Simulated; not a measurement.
SrClF in space group P4/nmm (No. 129; Sr on 2c, Cl on 2c, F on 2a) at seven volumes, DFT-PBEsol with PAW potentials, shape and atoms relaxed at each. One row is withheld.

```json
[
 {"V (Å³/atom)": "17.498", "P (GPa)": "6.44", "gap on the k-mesh (eV)": "5.51"},
 {"V (Å³/atom)": "18.075", "P (GPa)": "3.91", "gap on the k-mesh (eV)": "5.60"},
 {"V (Å³/atom)": "18.652", "P (GPa)": "?", "gap on the k-mesh (eV)": "?"},
 {"V (Å³/atom)": "19.229", "P (GPa)": "-0.01", "gap on the k-mesh (eV)": "5.73"},
 {"V (Å³/atom)": "19.806", "P (GPa)": "-1.49", "gap on the k-mesh (eV)": "5.78"},
 {"V (Å³/atom)": "20.383", "P (GPa)": "-2.72", "gap on the k-mesh (eV)": "5.76"},
 {"V (Å³/atom)": "20.960", "P (GPa)": "-3.67", "gap on the k-mesh (eV)": "5.58"}
]
```

Task: Fit the shown pressures and predict the withheld one.

Result: P = (3/2)B₀(x^(7/2) − x^(5/2))[1 + (3/4)(B′ − 4)(x − 1)] with x = (V₀/V)^(2/3). Least squares on the six rows gives V₀ = 19.224 Å³/atom, B₀ = 53.6 GPa, B′ = 5.25. At V = 18.652, x = 1.0203 and P = 1.75 GPa. The run itself gave 1.78 GPa.

Task: Do the same for the gap.

Result: A parabola in y = ln(V/V₀) gives E_g = 5.76 + (0.6)y + (-25)y² eV; at y = -0.0302 that is 5.72 eV. The run gave 5.66 eV, so a single parabola does not describe the gap over this range; the band edges may move to other bands or points.

The first step of the workflow began from a Materials Project structure, measured or hypothetical; the Crystallography Open Database files this formula in space group No. 129, but the cells were not matched. Its standing as an ambient phase is unchecked. The cell was relaxed with PBEsol under the symmetry of its start; its stability against distortions is not shown here. Spin–orbit coupling is left out wherever it is not named.

Potentials: the later of the program's two PAW sets.
